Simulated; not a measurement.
An unnamed-code run. Input:

Unnamed-code input:
```yaml
crystal:
  lattice:
    - [-3.3037039338, 3.3037039338, 2.6378723015]
    - [3.3037039338, -3.3037039338, 2.6378723015]
    - [3.3037039338, 3.3037039338, -2.6378723015]
  atoms:
    - { symbol: Hf, position: [0.3449115476, 0.1550884524, 0.5] }
    - { symbol: Hf, position: [0.6550884524, 0.8449115476, 0.5] }
    - { symbol: Hf, position: [0.1550884524, 0.6550884524, 0.8101769049] }
    - { symbol: Hf, position: [0.8449115476, 0.3449115476, 0.1898230951] }
    - { symbol: Ge, position: [0.25, 0.25, 0.0] }
    - { symbol: Ge, position: [0.75, 0.75, 0.0] }
kpoints:
  mp_grid: { grid: [10, 10, 10] }
hamiltonian:
  xc: r2scan
  pseudopotentials: { paw: { folder: ./paw }, kind: paw }
scf:
  occupations: { method: gaussian, width: 0.05 }
relax:
  f_tol: 0.01
  max_steps: 60
  cell: { stress_tol: 0.015 }
output: { eigenvalues: true }
```

Output (shortened):

```
Relaxation: its limit of steps is 60 (relax.max_steps)
Pseudopotentials: kind: paw
Pseudopotential: Hf, paw, valence charge 26
Pseudopotential: Ge, paw, valence charge 14
Functional definition: r2SCAN
Crystal: 6 atoms, lattice volume = 115.164 Å³
Basis set: ecut = 500 eV, 2913 PW (Γ), exchange–correlation on 160×160×160 points (64 copies of the dense FFT grid, shifted against one another)
Bands: 80, of which v1, the nominal top of the filled ones, is band 66 counted from 1 (65 counted from 0)
Symmetry: 16 space group operations
Space group: I4/mcm (ITA 140), of the structure as read, at distance tolerance 4.9e-5 Å
k-points: 102 of 1000
PAW frozen core: Hf, regenerated for the run's functional
PAW frozen core: Ge, regenerated for the run's functional
Initial density: superposition of atomic densities (chi_scale 0.1, normalization cell, long waves kept (reshape's long-wave potential 0.00 eV rms))
Initial wavefunctions: pseudopotential atomic-orbital guess
Eigensolver: davidson
Functional: x = r2scan, c = r2scan; τ floored in thin density (d = 2e-4 eV/Å³)
all-band conjugate gradients solve this SCF's bands
SCF 1 converged in 11 iterations: F = -71545.303900 eV  dr2 = 3.32e-8
relax step   1: F+E_penalty+E_count = -71545.30390003 eV  Δ(F+E_penalty+E_count) = +0.000e0 eV  max|allowed force component| = 3.605e-3 eV/Å  Δτ_max = 0.0000 Å  P = -0.010 GPa  Ω = 115.164 Å³  (11 SCF iters, dr2 threshold 1.00e-7 eV, accepted)
density extrapolation: transplant  |δρ|_rms = 3.944e-2 e/Å³  SAD shift = 1.665e-2 e/Å³
Crystal: 6 atoms, lattice volume = 115.144 Å³
Initial density: handed on by an earlier stage of this run
Initial wavefunctions: those handed on with the density
SCF 2 converged in 6 iterations: F = -71545.303841 eV  dr2 = 4.49e-8
relax step   2: F+E_penalty+E_count = -71545.30384050 eV  Δ(F+E_penalty+E_count) = +5.953e-5 eV  max|allowed force component| = 1.329e-2 eV/Å  Δτ_max = 0.0017 Å  P = +0.013 GPa  Ω = 115.144 Å³  energy of the carried Pulay correction = +3.205e-6 eV  (6 SCF …
density extrapolation: transplant  |δρ|_rms = 3.946e-2 e/Å³  SAD shift = 1.301e-2 e/Å³
Crystal: 6 atoms, lattice volume = 115.160 Å³
SCF 3 converged in 11 iterations: F = -71545.303961 eV  dr2 = 6.45e-13
relax step   3: F+E_penalty+E_count = -71545.30396076 eV  Δ(F+E_penalty+E_count) = -6.074e-5 eV  max|allowed force component| = 1.469e-3 eV/Å  Δτ_max = 0.0003 Å  P = -0.005 GPa  Ω = 115.160 Å³  energy of the carried Pulay correction = +7.961e-7 eV  (11 SCF iters, accepted)
Crystal: 6 atoms, lattice volume = 115.160 Å³
Initial wavefunctions: pseudopotential atomic-orbital guess (no wavefunctions were taken with the density)
SCF 4 converged in 4 iterations: F = -71545.303961 eV  dr2 = 6.66e-13
relax step   4: F+E_penalty+E_count = -71545.30396051 eV  Δ(F+E_penalty+E_count) = +2.514e-7 eV  max|allowed force component| = 1.468e-3 eV/Å  Δτ_max = 0.0000 Å  P = -0.005 GPa  Ω = 115.160 Å³  stress off target by 9.16e-3 GPa  SCF on the basis re-selected at …
SCF converged after 4 iterations
Stability not checked: this state was not tested for a lower state beside it, because too few of the mixer's solves of this state at the end of the SCF gave a …
Free energy (F): -71545.303961 eV
Harris-Foulkes:  -71545.303961 eV  (|F-HF|=1.46e-11)
Internal energy: -71545.301643 eV  (E = F + TS)
E sigma→0 (E₀):  -71545.302802 eV
Entropy (-TS):   -0.002318 eV (-0.386 meV/atom)
Fermi energy:    17.475774 eV
--- Per-component energies (eV) ---
  E_band       = -193.371324
  E_kinetic    = 1819.581315
  E_local      = -28482.806668  (includes V_loc(G=0)·N_el)
  E_nonlocal   = 659.865872
  E_hartree    = 13932.488258
  E_xc         = -1141.217381
  E_vxc        = -1261.795713  (∫ρ·V_xc dr)
  E_paw        = -34933.426952  (= ΣΔE_a)
  E_vpaw       = -856.480923  (= ΣTr[D̂ρ^β])
  E_aug_tail   = 0.000325  (compensation charges beyond the density's cutoff)
  E_vtau       = 63.288043  (kinetic-family band-sum trace: ∫τ·v_τ [+ j·A + Jᵃ·Aᵃ] dr)
  E_ewald      = -23398.901107
  E_core_change = -0.885305  (= ΣΔE_core)
  E_smearing   = -0.002318  (= −TS)
  E_closure    = 0.000000  (closes the sum)
  Σ components = -71545.303961   (vs F -71545.303961, Δ=0.00e0)
--- Forces (eV/Å), atoms counted from 1 ---
  atom   1  Hf    -0.00146842     0.00146842     0.00000000
  atom   2  Hf     0.00146842    -0.00146842     0.00000000
  atom   3  Hf    -0.00146842    -0.00146842     0.00000000
  atom   4  Hf     0.00146842     0.00146842     0.00000000
  atom   5  Ge     0.00000000     0.00000000     0.00000000
  atom   6  Ge     0.00000000     0.00000000     0.00000000
  max |Σ_I F_I| component: 6.94e-18 eV/Å
--- Stress (GPa, compression-positive) ---
       -0.009158       0.000000       0.000000
        0.000000      -0.009158       0.000000
        0.000000       0.000000       0.002127
  P = ⅓ Tr σ = -0.0054 GPa (-0.054 kbar)
  The stress holds the Pulay correction. Without it, at fixed plane waves, as pw.x and ABINIT print it: P = -0.0259 GPa
  The stress includes an estimate of the error left by incomplete SCF convergence (largest component  0.0000 GPa …
--- Band table (eV; the first three rows and the last of 102) ---
  k-point 0: bands = ["-45.9795", "-45.9478", "-45.9108", "-45.9108", "-14.1734", "-14.1619", "-14.0731", "-14.0731", "-14.0095", "-14.0095", "-13.9575", "-13.9355", "-13.9264", "-13.6400", "-13.5747", "-13.5747", "-7.3839", "-7.2665", "-7.2665", "-7.1509", …
  k-point 1: bands = ["-45.9785", "-45.9476", "-45.9120", "-45.9108", "-14.1707", "-14.1682", "-14.0726", "-14.0591", "-14.0338", "-14.0099", "-13.9541", "-13.9392", "-13.8988", "-13.6429", "-13.5868", "-13.5749", "-7.3839", "-7.2668", "-7.2654", "-7.1509", …
  k-point 2: bands = ["-45.9757", "-45.9468", "-45.9156", "-45.9108", "-14.1814", "-14.1554", "-14.0723", "-14.0697", "-14.0336", "-14.0109", "-13.9585", "-13.9373", "-13.8506", "-13.6518", "-13.6186", "-13.5755", "-7.3838", "-7.2677", "-7.2626", "-7.1510", …
  k-point 101: bands = ["-45.9486", "-45.9370", "-45.9318", "-45.9318", "-14.2381", "-14.1822", "-14.1426", "-14.0099", "-14.0099", "-13.9500", "-13.8961", "-13.8718", "-13.7262", "-13.7262", "-13.6936", "-13.6936", "-7.3832", "-7.2583", "-7.2583", "-7.1491", …
  band table: 80 of 80 bands, residual norms ≤ 1.0e-3 eV
--- Relaxed structure (3 steps of the walk, 2 accepted, 1 SCFs on fresh bases) ---
  F+E_penalty+E_count = -71545.30396051 eV   max|allowed force component| = 1.468e-3 eV/Å   (the final SCF, on the basis selected at the relaxed cell)
to start a new deck from the relaxed geometry:
  cell:  # Å, volume = 115.1601 Å³
    - [-3.3049038264196016, 3.3049038264196016, 2.6358723552309193]
    - [3.3049038264196016, -3.3049038264196016, 2.6358723552309193]
    - [3.3049038264196016, 3.3049038264196016, -2.6358723552309193]
  atoms:
    - { symbol: Hf, position: [0.34494580892833515, 0.1550541910716649, 0.5] }
    - { symbol: Hf, position: [0.655054191071665, 0.8449458089283352, 0.5000000000000001] }
    - { symbol: Hf, position: [0.15505419107166493, 0.655054191071665, 0.8101083821433299] }
    - { symbol: Hf, position: [0.844945808928335, 0.3449458089283351, 0.1898916178566703] }
    - { symbol: Ge, position: [0.25, 0.25, 0.0] }
    - { symbol: Ge, position: [0.7499999999999999, 0.7499999999999999, 0.0] }
```

Cost: around 12 core-minutes (rough) on shared cores.

The workflow started from a Materials Project entry (that database holds measured and hypothetical structures alike); the Crystallography Open Database copy checked does not list it. Its standing as an ambient phase is unchecked. The r²SCAN relaxation kept the symmetry of its start; whether a distortion lowers the energy is not shown. The run is not spin-polarised. Spin–orbit coupling is left out wherever it is not named.

Potentials: the earlier of the program's two PAW sets. The files were generated under PBE; for other functionals the program regenerates the frozen cores, and for LDA and PBEsol the local potential too.

The unnamed code is a plane-wave DFT program.
